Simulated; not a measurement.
BeSe:
```
CELL_PARAMETERS angstrom
      3.06629     0.00000     0.00000
      0.00000     3.06629     0.00000
      0.00000     0.00000     3.06629
ATOMIC_POSITIONS crystal
  Be 0.00000 0.00000 0.00000
  Se 0.50000 0.50000 0.50000
```

Relaxed with PBEsol. Special points in fractions of this cell's reciprocal vectors: Γ (0.000, 0.000, 0.000); X (0.000, 0.500, 0.000); M (0.500, 0.500, 0.000); R (0.500, 0.500, 0.500).

Task: List the band energies nearest the Fermi level at these points for DFT-PBEsol with PAW potentials.

Result: In eV from the Fermi level; about four levels below and three above (degenerate sets whole), none deeper than 8.9 eV; … stands for higher levels left out; points with the same levels are listed once.

```tsv
k	below	above
Γ	-1.47 -1.47 -1.47	0.88 5.00 5.00
X	-8.43	0.45 0.45 3.01
M	-6.63 -6.63 -1.95	1.59 6.93 7.32 7.32
R	-4.28 -4.28 -4.28 -0.54 -0.54 -0.54	2.70 …
```

Space group Pm-3m (CsCl type). A made-up cell: these elements were put on the sites of a structure type; neither database checked (COD, Materials Project) lists it. COD files the formula under space group No. 216, so this cell is another polymorph or a model. Whether it is the stable phase at ambient conditions was not checked. Symmetry was held in the PBEsol relaxation. At this level the phase is dynamically unstable (imaginary phonons). Spin–orbit coupling is left out wherever it is not named.

Potentials: the earlier of the program's two PAW sets. The files were generated under PBE; for other functionals the program regenerates the frozen cores, and for LDA and PBEsol the local potential too.
